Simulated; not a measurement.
A starting guess for LiCl:

```
CELL_PARAMETERS angstrom
      0.00000     2.56477     2.56477
      2.56477     0.00000     2.56477
      2.56477     2.56477     0.00000
ATOMIC_POSITIONS crystal
  Li 0.00000 0.00000 0.00000
  Cl 0.50000 0.50000 0.50000
```

Task: What pressure does the unnamed program at the PBEsol level (PAW) find here?

Result: -1.2 GPa.

Task: Cell and atoms are relaxed under the start's symmetry. What changes?

Result: The volume shrinks by 3.9 % and the energy changes by -3 meV/atom; space group Fm-3m. Structure at the end of this relaxation, on an 8×8×8 k-mesh:
```
CELL_PARAMETERS angstrom
      0.00000     2.53141     2.53141
      2.53141     0.00000     2.53141
      2.53141     2.53141     0.00000
ATOMIC_POSITIONS crystal
  Li 0.00000 0.00000 0.00000
  Cl 0.50000 0.50000 0.50000
```

The PBEsol relaxation kept the symmetry of its start.

Potentials: the later of the program's two PAW sets.
